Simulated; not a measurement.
BeSO$_{4}$ in space group I-4 (No. 82; S on 2a, Be on 2c, O on 8g) at seven volumes, DFT-PBE with PAW potentials, shape and atoms relaxed at each. One row is withheld.

```tsv
V (Å³/atom)	P (GPa)	gap on the k-mesh (eV)
11.221	3.42	7.11
11.591	2.14	7.04
11.961	?	?
12.331	0.01	6.90
12.701	-0.87	6.81
13.071	-1.66	6.72
13.441	-2.39	6.62
```

**Question.** Fit the shown pressures and predict the withheld one.

**Answer.** P = (3/2)B₀(x^(7/2) − x^(5/2))[1 + (3/4)(B′ − 4)(x − 1)] with x = (V₀/V)^(2/3). Least squares on the six rows gives V₀ = 12.337 Å³/atom, B₀ = 31.5 GPa, B′ = 2.89. At V = 11.961, x = 1.0208 and P = 1.02 GPa. The run itself gave 1.01 GPa.

**Question.** Do the same for the gap.

**Answer.** A parabola in y = ln(V/V₀) gives E_g = 6.90 + (-2.7)y + (-5)y² eV; at y = -0.0310 that is 6.97 eV. The run gave 6.97 eV.

The workflow started from an entry of the Crystallography Open Database (COD). Whether it is the stable phase at ambient conditions was not checked. The PBE relaxation kept the symmetry of its start; its stability against distortions is not shown here.

Potentials: the later of the program's two PAW sets.
